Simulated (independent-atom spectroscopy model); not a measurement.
**X-ray reflectivity of Ru / Si₃N₄ / SrTiO₃ / AlN / Si**

Calculated: specular X-ray reflectivity by Parratt recursion with Névot-Croce roughness and Henke factors; no beam divergence or background; θ is the grazing angle of incidence, not 2θ. Photon energy 6930.3 eV; layers from the top.

```tsv
layer	density (g/cm³)	thickness (nm)	roughness of its top (nm)
Ru	11.89	54.7	0.25
Si₃N₄	2.77	53.9	0.43
SrTiO₃	4.77	3.28	0.26
AlN	2.78	4.25	0.44
Si	2.33	substrate	0.96
```

```
θ (°)  log₁₀ R
 0.06    -0.01
 0.07    -0.01
 0.08    -0.01
 0.09    -0.01
  0.1    -0.02
 0.11    -0.02
 0.12    -0.02
 0.13    -0.02
 0.14    -0.02
 0.15    -0.02
 0.16    -0.03
 0.17    -0.03
 0.18    -0.03
 0.19    -0.03
  0.2    -0.03
 0.21    -0.03
 0.22    -0.04
 0.23    -0.04
 0.24    -0.04
 0.25    -0.04
 0.26    -0.05
 0.27    -0.05
 0.28    -0.05
 0.29    -0.05
  0.3    -0.05
 0.31    -0.06
 0.32    -0.06
 0.33    -0.06
 0.34    -0.07
 0.35    -0.07
 0.36    -0.07
 0.37    -0.08
 0.38    -0.08
 0.39    -0.09
  0.4    -0.09
 0.41    -0.10
 0.42    -0.10
 0.43    -0.11
 0.44    -0.11
 0.45    -0.12
 0.46    -0.13
 0.47    -0.14
 0.48    -0.15
 0.49    -0.17
  0.5    -0.19
 0.51    -0.21
 0.52    -0.24
 0.53    -0.29
 0.54    -0.35
 0.55    -0.42
 0.56    -0.51
 0.57    -0.59
 0.58    -0.67
 0.59    -0.73
  0.6    -0.81
 0.61    -0.89
 0.62    -0.92
 0.63    -0.95
 0.64    -1.01
 0.65    -1.10
```

The reflectivity stays below one half from 0.54° on. Away from its ends the grid shows no minima deeper than 0.02 in log₁₀ R, and log₁₀ R is -1.1 at 0.65°.
